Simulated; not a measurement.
## Sensitivity of the gradients in B3H12N to the input

Cell: a refined structure from the COD, ions relaxed with PBE at fixed cell.

Space group Cmcm (No. 63); a = 7.1530, b = 8.2648, c = 8.3895 Å.

```
site  Wyckoff  site symmetry       x       y       z
  B1       4c            m2m  0.5000  0.3859  0.7500
  B3       8f            m..  0.5000  0.2007  0.6430
  H7      16h              1  0.3568  0.1412  0.5924
 H15       8f            m..  0.5000  0.3406  0.5814
 H19       8g            ..m  0.8576  0.9644  0.7500
 H23       8g            ..m  0.6176  0.7278  0.7500
 H27       8f            m..  0.5000  0.8712  0.6488
   N       4c            m2m  0.5000  0.8002  0.7500
```

One atom of each set is listed; the run and its k-mesh use a cell of 32 atoms with edges of 5.47, 5.47, 8.39 Å.

Reference run. All values are calculated (DFT, PBE, plane waves and PAW, scalar-relativistic, 420 eV cutoff, Γ-centred 6×6×4 k-points, Fermi–Dirac smearing 0.05 eV), not measured.

Task: The input is changed as follows: `scf.occupations.width`: 0.05 → not typed; `scf.occupations.method`: fermi_dirac → tetrahedron_uncorrected; `hamiltonian.xc`: pbe → pbesol. What happens to V_zz (10²¹ V/m²) and η?

Result: 

| site | V_zz reference | η reference | V_zz changed | η changed |
| --- | --- | --- | --- | --- |
| B1 | 2.18 | 0.59 | 2.14 | 0.59 |
| B3 | 0.96 | 0.71 | 0.94 | 0.73 |
| H7 | 1.84 | 0.05 | 1.86 | 0.05 |
| H15 | 1.24 | 0.75 | 1.26 | 0.75 |
| H19 | 1.86 | 0.02 | 1.88 | 0.02 |
| H23 | 3.04 | 0.00 | 3.09 | 0.01 |
| H27 | 3.02 | 0.01 | 3.07 | 0.01 |
| N | 0.21 | 0.21 | 0.22 | 0.24 |

The largest change of V_zz is on H23, from 3.04 to 3.09. In per cent, |V_zz| changes by -2 on B, +1 to +2 on H (all sites that start above 0.5). The gap of 5.4 eV is far wider than the smearing, so the levels stay full or empty whatever the smearing's form; with a small gap this would fail. At these positions, which the reference run relaxed to, the changed run has forces up to 0.3 eV/Å, so its atoms aren't at their own equilibrium. New warnings: band table not solved further.

On the reference run: The lattice is static: at room temperature ammonium may turn and average the couplings of its hydrogen. 

Time and hardware: of two timed runs behind this (inputs of 32 atoms), the shorter took 17 s of wall time and the longer 1.9 min, on one thread of Intel Xeon 6975P-C (Granite Rapids). Launch command: `dft run input.yaml --threads 1 --pin off --max-ram 2560MiB --backend cpu --events-out ev --progress --plain --runs-dir out`. The hosts were shared with other jobs. The program was a development build.
